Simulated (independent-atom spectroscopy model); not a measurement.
X-ray reflectivity of Cu / GaAs

Simulated: specular X-ray reflectivity by Parratt recursion with Névot-Croce roughness and Henke factors; no beam divergence or background; θ is the grazing angle of incidence, not 2θ. Photon energy 6930.3 eV; layers from the top.

```
layer  density (g/cm³)  thickness (nm)  roughness of its top (nm)
   Cu             8.52             2.7                       0.27
 GaAs             5.32       substrate                       0.41
```

(θ (°), log₁₀ R): (0.100, -0.01), (0.150, -0.01), (0.200, -0.02), (0.250, -0.02), (0.300, -0.04), (0.350, -0.09), (0.400, -0.57), (0.450, -0.85), (0.500, -1.05), (0.550, -1.21), (0.600, -1.35), (0.650, -1.48), (0.700, -1.60), (0.750, -1.71), (0.800, -1.81), (0.850, -1.92), (0.900, -2.02), (0.950, -2.12), (1.000, -2.22), (1.050, -2.32), (1.100, -2.42), (1.150, -2.52), (1.200, -2.62), (1.250, -2.73), (1.300, -2.83), (1.350, -2.94), (1.400, -3.05), (1.450, -3.17), (1.500, -3.28), (1.550, -3.40), (1.600, -3.51), (1.650, -3.63), (1.700, -3.74), (1.750, -3.85), (1.800, -3.95), (1.850, -4.04), (1.900, -4.12), (1.950, -4.18), (2.000, -4.22), (2.050, -4.24)

The reflectivity stays below one half from 0.4° on. Away from its ends the grid shows no minima deeper than 0.02 in log₁₀ R, and log₁₀ R is -4.2 at 2.05°.
